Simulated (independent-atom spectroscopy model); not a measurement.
# X-ray reflectivity of Ag / Al₂O₃

Simulated: specular X-ray reflectivity by Parratt recursion with Névot-Croce roughness and Henke factors; no beam divergence or background; θ is the grazing angle of incidence, not 2θ. Photon energy 8047.8 eV; layers from the top.

```
layer  density (g/cm³)  thickness (nm)  roughness of its top (nm)
   Ag             9.25            6.68                       0.43
Al₂O₃             3.95       substrate                       0.78
```

```tsv
θ (°)	log₁₀ R
0.1	-0.02
0.15	-0.03
0.2	-0.05
0.25	-0.07
0.3	-0.16
0.35	-0.29
0.4	-0.44
0.45	-0.62
0.5	-0.84
0.55	-1.09
0.6	-1.40
0.65	-1.75
0.7	-2.16
0.75	-2.56
0.8	-2.75
0.85	-2.70
0.9	-2.62
0.95	-2.59
1	-2.61
1.05	-2.68
1.1	-2.79
1.15	-2.93
1.2	-3.11
1.25	-3.32
1.3	-3.53
1.35	-3.71
1.4	-3.82
1.45	-3.84
1.5	-3.83
1.55	-3.83
1.6	-3.85
1.65	-3.89
1.7	-3.96
1.75	-4.06
1.8	-4.17
1.85	-4.30
1.9	-4.43
1.95	-4.55
2	-4.64
2.05	-4.72
2.1	-4.77
2.15	-4.82
2.2	-4.86
2.25	-4.91
2.3	-4.98
2.35	-5.05
2.4	-5.13
2.45	-5.22
2.5	-5.31
2.55	-5.40
```

The reflectivity stays below one half from 0.4° on. Away from its ends the grid shows 1 minimum deeper than 0.02 in log₁₀ R, and log₁₀ R is -5.4 at 2.55°.
